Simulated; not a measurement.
A starting guess for MoRu:

```
CELL_PARAMETERS angstrom
      0.00000     2.44066     2.44066
      2.44066     0.00000     2.44066
      2.44066     2.44066     0.00000
ATOMIC_POSITIONS crystal
  Ru 0.00000 0.00000 0.00000
  Mo 0.50000 0.50000 0.50000
```

**Question.** What pressure does the unnamed program at the PBE level (PAW) find here?

**Answer.** 37.9 GPa.

**Question.** Cell and atoms are relaxed under the start's symmetry. What changes?

**Answer.** The volume grows by 14.1 % and the energy changes by -216 meV/atom; space group Fm-3m. Structure at the end of this first relaxation, on a 12×12×12 k-mesh:
```
CELL_PARAMETERS angstrom
      0.00000     2.55060     2.55060
      2.55060     0.00000     2.55060
      2.55060     2.55060     0.00000
ATOMIC_POSITIONS crystal
  Ru 0.00000 0.00000 0.00000
  Mo 0.50000 0.50000 0.50000
```

The start of the workflow was typed in or built on a structure type; neither database checked (COD, Materials Project) lists it. It is a hypothetical rock-salt arrangement of the two metals, not a known Mo–Ru phase. The cell was relaxed with PBE under the symmetry of its start; whether a distortion lowers the energy is not shown. The run is not spin-polarised. Its formation energy is positive at this level, so it is unstable against separation into the elements.

Potentials: the earlier of the program's two PAW sets.
